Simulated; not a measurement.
**Polymorphs of CaZrN**

Level of theory: DFT PBE, scalar-relativistic, plane waves, PAW. All cells share a 420 eV cutoff and Γ-centred k meshes spaced at most about 0.3 Å⁻¹ (about 0.25 or finer for metals, 2π included). Spin is collinear in cells that carry moments; the others ran without spin or lost their moments.

Energies over the elements count from the elements' standard structures at the same level (N₂ as a molecule), with no fitted energy shifts.

Temperature and zero-point effects are left out. The comparison covers the computed candidates alone. A magnetic state wasn't ruled out in cells without spin, among them P4/mmm at 18.8 Å³/atom, P4/mmm at 24.0 Å³/atom. Another magnetic order may lie lower.

Invented guesses were relaxed alike, and ends that match in structure, energy and magnetic state were merged. ΔE counts from the first row. Coordination counts N atoms around Ca and Zr (those within 1.25 times the shortest such distance or 1.15 times the sum of covalent radii; the shortest distance is added where it is long for a bond). The ends were matched against large subsets of the Crystallography Open Database and the Materials Project, so a missing match doesn't prove that a structure is unreported.

```tsv
#	reached from	type and space group	atoms	Å³/atom	coordination	ΔE (meV/atom)	gap on mesh (eV)	moments	in databases
1	LaGeAu type (P6_3mc)	P6_3mc (No. 186)	6	19.0	Ca 3, Zr 3	0	0.00	none	no match
2	random cell	P6_3/mmc (No. 194)	6	21.5	Ca 2, Zr 3	32	0.00	none	no match
3	ErCoC type (Pmmm), changed on relaxing	P4/mmm (No. 123)	3	18.8	Ca 4, Zr 2	132	0.00	none	no match
4	YCoC type (P4_2/mmc)	P4_2/mmc (No. 131)	6	20.7	Ca 4, Zr 2	346	0.00	none	no match
5	random cell	P4/mmm (No. 123)	3	24.0	Ca 8 from 4.3 Å, Zr 4	496	0.00	none	no match
6	ErCuSn type (P6_3/mmc)	P6_3/mmc (No. 194)	6	16.3	Ca 5, Zr 6 from 3.0 Å	1398	0.00	none	no match
7	TmAlGa type (P-6m2)	P-6m2 (No. 187)	3	17.1	Ca 6 from 3.0 Å, Zr 6 from 3.0 Å	2524	0.00	opposed, 0.3 μB	no match
```

The lowest: Space group P6_3mc (No. 186), hexagonal, a = 3.389 Å, c = 11.480 Å. Ca is surrounded by 3 N at 2.55 Å, 3 Zr at 3.29 Å, 6 Ca at 3.39 Å and 3 Zr at 3.66 Å; Zr is surrounded by 3 N at 2.20 Å, 3 Ca at 3.29 Å, 6 Zr at 3.39 Å and 3 Ca at 3.66 Å; around N lie 3 Zr at 2.20 Å and 3 Ca at 2.55 Å. Its energy over the elements is −0.85 eV/atom. It lies below the elements, which doesn't yet make it stable against other compounds or structures. An observed structure of this formula, if there is one, may be missing.

```cif
data_structure
_symmetry_space_group_name_H-M 'P 1'
_symmetry_Int_Tables_number 1
_cell_length_a 3.3889
_cell_length_b 3.3889
_cell_length_c 11.4802
_cell_angle_alpha 90.000
_cell_angle_beta 90.000
_cell_angle_gamma 120.000
_cell_volume 114.18
loop_
_atom_site_label
_atom_site_type_symbol
_atom_site_fract_x
_atom_site_fract_y
_atom_site_fract_z
_atom_site_occupancy
Ca1 Ca 0.00000 0.00000 0.05450 1
Ca2 Ca 0.00000 0.00000 0.55450 1
Zr1 Zr 0.33333 0.66667 0.78524 1
Zr2 Zr 0.66667 0.33333 0.28524 1
N1 N 0.33333 0.66667 0.19716 1
N2 N 0.66667 0.33333 0.69716 1
```

The second: Space group P6_3/mmc (No. 194), hexagonal, a = 3.672 Å, c = 11.060 Å. Ca has 2 N at 2.76 Å, 6 Zr at 3.48 Å and 6 Ca at 3.67 Å; Zr is surrounded by 3 N at 2.12 Å, 6 Ca at 3.48 Å and 6 Zr at 3.67 Å; N has 3 Zr at 2.12 Å and 2 Ca at 2.76 Å. Counting N atoms around Ca and Zr, the first has Ca 3, Zr 3 and the second has Ca 2, Zr 3. Shaken at random and relaxed again, row 1 came back. Shaken at random and relaxed again, row 2 came back. Cells without such a test can be saddle points.

```
CELL_PARAMETERS angstrom
3.67180 0.00000 0.00000
-1.83590 3.17988 0.00000
0.00000 0.00000 11.05992
ATOMIC_POSITIONS crystal
Ca 0.00000 0.00000 0.00000
Ca 0.00000 0.00000 0.50000
Zr 0.66667 0.33333 0.25000
Zr 0.33333 0.66667 0.75000
N 0.00000 0.00000 0.25000
N 0.00000 0.00000 0.75000
```

Some types were kept out of the candidates beforehand, so the set may lack a known form.
